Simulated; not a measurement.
An input:

Input:
```yaml
crystal:
  lattice:
    - [-3.2909875522, 3.2909875522, 2.985780302]
    - [3.2909875522, -3.2909875522, 2.985780302]
    - [3.2909875522, 3.2909875522, -2.985780302]
  atoms:
    - { symbol: Hf, position: [0.0, 0.0, 0.0] }
    - { symbol: Hf, position: [0.75, 0.25, 0.5] }
    - { symbol: Si, position: [0.25, 0.75, 0.5] }
    - { symbol: Si, position: [0.5, 0.5, 0.0] }
    - { symbol: O, position: [0.1352548419, 0.3198890695, 0.8153657724] }
    - { symbol: O, position: [0.0698890695, 0.7545232971, 0.6846342276] }
    - { symbol: O, position: [0.5045232971, 0.3198890695, 0.1846342276] }
    - { symbol: O, position: [0.0698890695, 0.3852548419, 0.3153657724] }
    - { symbol: O, position: [0.6147451581, 0.9301109305, 0.6846342276] }
    - { symbol: O, position: [0.6801109305, 0.8647451581, 0.1846342276] }
    - { symbol: O, position: [0.2454767029, 0.9301109305, 0.3153657724] }
    - { symbol: O, position: [0.6801109305, 0.4954767029, 0.8153657724] }
kpoints:
  mp_grid: { grid: [6, 6, 6] }
hamiltonian:
  xc: r2scan
  pseudopotentials: { kind: paw }
scf:
  occupations: { method: gaussian, width: 0.01 }
relax:
  f_tol: 0.01
  max_steps: 60
  cell: { stress_tol: 0.03 }
output: { eigenvalues: true }
```

Task: How many symmetry operations and irreducible k-points will the run report?

Result: 16 operations, 30 of 216 k-points.

Task: With a cutoff of 500 eV, how many plane waves at Γ?

Result: 3259.

It took around 60 core-seconds (rough) on shared server cores.

Space group I4_1/amd. The cell was relaxed with r²SCAN under the symmetry of its start. No spin polarisation was allowed. Scalar-relativistic: spin–orbit coupling is off unless named, which matters more the heavier the elements.

Potentials: the later of the program's two PAW sets.

The program is a plane-wave DFT code.
